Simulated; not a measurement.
BP:
```yaml
crystal:
  lattice:
    - [3.25972, 0.00000, 0.00000]
    - [-1.62986, 2.82300, 0.00000]
    - [0.00000, 0.00000, 6.94023]
  atoms:
    - { symbol: B, position: [0.00000, 0.50000, 0.33333] }
    - { symbol: B, position: [0.50000, 0.50000, 0.66667] }
    - { symbol: B, position: [0.50000, 0.00000, 0.00000] }
    - { symbol: P, position: [0.00000, 0.50000, 0.83333] }
    - { symbol: P, position: [0.50000, 0.50000, 0.16667] }
    - { symbol: P, position: [0.50000, 0.00000, 0.50000] }
```

Relaxed with PBEsol. Special points in fractions of this cell's reciprocal vectors: Γ (0.000, 0.000, 0.000); M (0.500, 0.000, 0.000); K (0.333, 0.333, 0.000); A (0.000, 0.000, 0.500); L (0.500, 0.000, 0.500); H (0.333, 0.333, 0.500).

Task: List the band energies nearest the Fermi level at these points for PBEsol (plane waves, PAW).

Result: In eV from the Fermi level; about four levels below and three above (degenerate sets whole), none deeper than 8.9 eV; points with the same levels are listed once.

```
k                          below                above
-  -----------------------------  -------------------
Γ  -2.32 -2.32 -1.18 -1.18 -0.80       0.14 2.42 2.42
M        -4.02 -3.26 -2.76 -2.48       0.01 0.66 1.09
K  -5.99 -5.99 -3.41 -2.46 -2.46       1.55 2.73 2.73
A        -1.26 -1.05 -1.05 -0.64       2.17 2.35 2.81
L        -3.99 -3.91 -3.21 -3.09       1.96 2.25 2.50
H        -5.90 -5.90 -3.22 -2.87  3.10 4.37 4.54 4.54
```

Space group P6_422. The start of the workflow was typed in or built on a structure type; neither database checked (COD, Materials Project) lists it. It is not the phase usual at ambient conditions (space group No. 216). The PBEsol relaxation kept the symmetry of its start; of distortions, only those at the zone centre were tested. The Fermi level of a semimetal is unsure by some 0.05 eV on such meshes.

Potentials: the earlier of the program's two PAW sets. The files were generated under PBE; for other functionals the program regenerates the frozen cores, and for LDA and PBEsol the local potential too.
